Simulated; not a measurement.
A distorted cell of hypothetical Te (diamond):

```
CELL_PARAMETERS angstrom
      0.00000     7.18529     7.18529
      3.59265     0.00000     3.59265
      3.59265     3.59265     0.00000
ATOMIC_POSITIONS crystal
  Te 0.12500 0.21713 0.27123
  Te 0.62500 0.28287 0.22877
  Te 0.00000 0.03287 0.97877
  Te 0.50000 0.96713 0.02123
```

Method: PBE (plane waves to 420 eV, PAW, scalar-relativistic). k mesh 11×11×11 (Γ-centred), Fermi-Dirac smearing 0.05 eV. Stress and pressure are positive under compression. With partly filled bands, energies and forces of such displacements shift with the k mesh and the smearing. Spin-orbit coupling is left out, though Te is heavy. Te was placed on the diamond prototype; in this space group it isn't among the measured cells at hand, so it is a hypothetical phase, unless it forms under other conditions. Te was relaxed with its symmetry unable to fall.

Q: What forces act on the atoms (eV/Å, Cartesian)?

A: 
```
atom      Fx      Fy      Fz
----  ------  ------  ------
Te1    0.115   0.081  -0.570
Te2    0.356  -0.415   0.314
Te3   -0.115  -0.081   0.570
Te4   -0.356   0.415  -0.314
```

Q: What is the stress tensor (GPa)?

A: 
```
    0.4     -0.3     -0.2
   -0.3      0.4      0.3
   -0.2      0.3      0.3
```
The pressure, a third of the trace, is 0.4 GPa.

(For displaced atoms, the force is minus the slope of the energy, and its curvature is a force constant, which sets phonon frequencies.)
